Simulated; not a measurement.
B$_{4}$C in space group R-3m (No. 166; B on 18h, B on 18h, C on 6c, C on 3b), an idealised ordered cell of all-boron icosahedra and C–C–C chains (in ordinary boron carbide carbon also sits in the icosahedra, and the chains are mostly C–B–C), under volume change, r²SCAN in a plane-wave PAW code, shape and atoms relaxed at each volume.

```csv
V (Å³/atom),E − E(relaxed) (meV/atom),P (GPa),gap on the k-mesh (eV)
6.708,50.3,26.11,1.76
6.929,21.3,16.18,1.78
7.150,5.1,7.54,1.80
7.371,0.0,0.00,1.82
7.592,4.6,-6.55,1.84
7.813,17.7,-12.26,1.84
8.034,38.1,-17.21,1.85
```

Q: What does a third-order Birch–Murnaghan fit give for V₀, B₀ and B′?

A: V₀ = 7.37 Å³/atom, B₀ = 234 GPa, B′ = 3.6.

Q: How does the gap respond to pressure near equilibrium?

A: dE_g/d ln V ≈ 0.5 eV, so dE_g/dP = −(dE_g/d ln V)/B₀ ≈ -2.1 meV/GPa (for the gap sampled on this mesh).

The workflow started from a Materials Project entry (that database holds measured and hypothetical structures alike); the Crystallography Open Database copy checked does not list it. Whether it is the stable phase at ambient conditions was not checked. The r²SCAN relaxation kept the symmetry of its start; whether a distortion lowers the energy is not shown.

Potentials: the earlier of the program's two PAW sets. The files were generated under PBE; for other functionals the program regenerates the frozen cores, and for LDA and PBEsol the local potential too.
